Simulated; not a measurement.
# KScS2: what symmetry allows forces and stress to be

```
K Sc S
1.0
     1.90530    1.10003    7.23967
    -1.90530    1.10003    7.23967
     0.00000   -2.20005    7.23967
K Sc S
1 1 2
Direct
  0.00000 0.00000 0.00000
  0.50000 0.50000 0.50000
  0.23113 0.23113 0.23113
  0.78614 0.78614 0.78614
```

The calculation used DFT PBE, scalar-relativistic, plane waves, PAW.

Settings: cutoff 420 eV, Γ-centred mesh 9×9×9 on the computed 4-atom cell, Gaussian smearing of 0.02 eV; no spin polarisation.

This distorted cell has space group R3m, with 6 operations.

Q: Without a calculation: in which directions can each atom feel a force?

A: A force must be left unchanged by every operation that keeps its atom in place, so it lies in the space that those operations leave fixed. Atoms that the group maps onto each other feel forces of one size.
| atom | site symmetry | operations at the site | equivalent to atom | allowed force (Cartesian) |
| --- | --- | --- | --- | --- |
| K1 | 3m | 6 | 1 | along (0.00, 0.00, 1.00) |
| Sc2 | 3m | 6 | 2 | along (0.00, 0.00, 1.00) |
| S3 | 3m | 6 | 3 | along (0.00, 0.00, 1.00) |
| S4 | 3m | 6 | 4 | along (0.00, 0.00, 1.00) |

That leaves 4 independent force components of 12, tied by 1 condition that the forces sum to zero, so 3 remain. A relaxation in this cell that keeps the symmetry moves the atoms in these directions alone.

Q: And the stress tensor?

A: It must be invariant under the point group, which leaves 2 independent components: yz, xz, xy vanish; xx = yy.

Q: Do the computed values obey this?

A: Yes. Forces (eV/Å):
```
K1   0.000  0.000  0.043
Sc2  0.000  0.000  1.794
S3   0.000  0.000  0.974
S4   0.000  0.000 -2.811
```

Stress (GPa, compression positive, xx yy zz yz xz xy): 6.90 6.90 4.88 0.00 0.00 0.00. The program imposes the same operations on density, forces and stress, so this confirms the analysis and is no independent test of the calculation.

Run time: the PBE single point behind this (4 atoms in its input) took 31 s of wall time on one thread (processor not recorded). The command was `dft run input.yaml --threads 1 --pin off --max-ram 1331MiB --backend cpu --events-out ev --progress --plain --runs-dir out`. The program was a development build.
